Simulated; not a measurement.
Relaxed TiPbO$_{3}$ (tetragonal-perovskite type, space group P4mm):

```
CELL_PARAMETERS angstrom
      3.83878     0.00000     0.00000
      0.00000     3.83878     0.00000
      0.00000     0.00000     4.78233
ATOMIC_POSITIONS crystal
  Ti 0.50000 0.50000 0.48112
  Pb 0.00000 0.00000 0.04010
  O  0.50000 0.50000 0.84495
  O  0.50000 0.00000 0.36991
  O  0.00000 0.50000 0.36991
```

Scan: atom 4 (O, nearest neighbour Ti at 1.992 Å; its periodic images, 3.8 Å or more away, move with it) is displaced along Cartesian x, direction (1.000, 0.000, 0.000) in Cartesian axes, by s. The other atoms stay.

The numbers are results of PBE (plane waves to 420 eV, PAW, scalar-relativistic), not measurements. k mesh 7×7×6 (Γ-centred), Fermi-Dirac smearing 0.05 eV. E stands for the smeared free energy. Compression counts positive. Spin-orbit coupling is left out, though Pb is heavy. TiPbO3 is run without spin polarisation. TiPbO3 was relaxed with its symmetry unable to fall. The zero of ΔE is the undisplaced structure.

Q: Estimate the ΔE (meV/cell) and P (GPa) for s (Å) = -0.600, -0.480, -0.240, 0.120, 0.240, 0.360, 0.480, 0.600.

A: 
| s (Å) | ΔE (meV/cell) | P (GPa) |
|---|---|---|
| -0.600 | 1269 | 4.19 |
| -0.480 | 773 | 2.44 |
| -0.240 | 179 | 0.52 |
| 0.120 | 44 | 0.12 |
| 0.240 | 179 | 0.52 |
| 0.360 | 416 | 1.25 |
| 0.480 | 773 | 2.44 |
| 0.600 | 1269 | 4.19 |

(A displaced cell: forces are minus the slopes of the energy, force constants its curvatures, and phonons follow from these.)
